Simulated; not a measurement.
# Compressing Ge₂W

These are results of an electronic-structure code, DFT PBEsol, scalar-relativistic, plane waves, PAW, not measurements. Run with 420 eV cutoff, 18×18×18 k-mesh, Gaussian smearing of 0.10 eV, no spin polarisation.

Starting point, cell and atoms relaxed:

```xyz
3
Lattice="-1.6525 1.6525 4.0952 1.6525 -1.6525 4.0952 1.6525 1.6525 -4.0952" Properties=species:S:1:pos:R:3 pbc="T T T"
Ge    0.0000    0.0000    2.7621
Ge    0.0000    0.0000    5.4283
W     0.0000    0.0000    0.0000
```

Cell and atoms are relaxed at each pressure within the symmetry of the start, at zero temperature, so transitions that lower the symmetry aren't seen. The k-mesh given is that at zero pressure and may differ at others. a, b and c are the lengths of the cell vectors above.

Spin–orbit coupling is left out, which can shift energies with elements as heavy as these.

```
P (GPa) V (Å³/atom) V/V0  a (Å) b (Å) c (Å)
     -1        14.99  1.005  4.723  4.723  4.723
      0        14.91  1.000  4.715  4.715  4.715
      1        14.84  0.995  4.707  4.707  4.707
      4        14.62  0.980  4.684  4.684  4.684
     12        14.11  0.946  4.631  4.631  4.631
     25        13.46  0.902  4.560  4.560  4.560
     50        12.52  0.840  4.458  4.458  4.458
     90        11.51  0.772  4.343  4.343  4.343
```

Q: What bulk modulus and pressure derivative fit these points?

A: A third-order Birch–Murnaghan fit gives B0 = 193 GPa and B0' = 4.5.

Cost: 8 of the runs behind this (inputs of 3 atoms) took 1.7 to 4.6 min of wall time each (median 3.1 min), on one thread of Arm Neoverse N1 or Arm Neoverse V2. For example: PBEsol cell relaxation, 1.7 min. Launch command: `dft run input.yaml --threads 1 --pin off --max-ram 2560MiB --backend cpu --events-out ev --progress --plain --runs-dir out`. The hosts were shared with other jobs. The program was a development build.
